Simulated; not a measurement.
VSn₂ in space group Fddd (No. 70; V on 16g, Sn on 16f, Sn on 16g) at seven volumes, DFT-PBEsol with PAW potentials, shape and atoms relaxed at each. One row is withheld.

| V (Å³/atom) | P (GPa) |
|---|---|
| 17.874 | 12.61 |
| 18.463 | 7.67 |
| 19.052 | 3.51 |
| 19.642 | 0.00 |
| 20.231 | -2.95 |
| 20.820 | ? |
| 21.409 | -7.49 |

Fit the shown pressures and predict the withheld one.

Third-order Birch–Murnaghan: P = (3/2)B₀(x^(7/2) − x^(5/2))[1 + (3/4)(B′ − 4)(x − 1)] with x = (V₀/V)^(2/3). Least squares on the six rows gives V₀ = 19.642 Å³/atom, B₀ = 106.8 GPa, B′ = 4.76. At V = 20.820, x = 0.9619 and P = -5.42 GPa. The run itself gave -5.42 GPa.

The first step of the workflow began from a Materials Project structure, measured or hypothetical; the Crystallography Open Database files this formula in space group No. 70, but the cells were not matched. Its standing as an ambient phase is unchecked. The PBEsol relaxation kept the symmetry of its start; whether a distortion lowers the energy is not shown. No spin polarisation was allowed. Scalar-relativistic: spin–orbit coupling is off unless named, which matters more the heavier the elements.

Potentials: the later of the program's two PAW sets.
